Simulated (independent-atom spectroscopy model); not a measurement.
# Dy₃Se₃N: X-ray fluorescence

Material: Dy₃Se₃N, density 7.567 g/cm³ (from a DFT-relaxed cell). Calculated with the Sherman equation for a thick sample under monochromatic light: primary fluorescence only, ideal detector. Only a fixed set of main lines is modelled (Kα, Kβ; from Sc Lℓ, Lη, Lα, Lβ1-4,6,15, Lγ1-3; from Gd Mα and Mβ, which are rough), and Siegbahn partners within 80 eV are merged at their weighted mean. Lines under 1 keV or 0.3 % are left out.

Conditions: 15 keV photons, incidence 45°, take-off 45° from the surface.

```
energy (keV)  assignment  relative intensity  depth (μm)
       5.743       Dy Lℓ                0.86         2.7
       6.491    Dy Lα1,2                25.2         3.3
       6.534       Dy Lη                0.42         3.3
       7.204      Dy Lβ4                 3.3         3.9
       7.248      Dy Lβ1                18.2         3.9
       7.370      Dy Lβ3                 4.8         4.0
       7.374      Dy Lβ6                0.30         4.0
       7.636   Dy Lβ2,15                 5.5         4.2
       8.426      Dy Lγ1                 2.4         3.0
       8.737    Dy Lγ2,3                 1.3         2.6
      11.208    Se Kα1,2               100.0         3.7
      12.494    Se Kβ1,3                17.6         4.3
      12.652      Se Kβ2                0.98         4.4
```

The depth is the 1/e sampling depth of each line in this geometry.

No peak is listed for N: its lines are not excited, lie outside the range or fall under the cut.
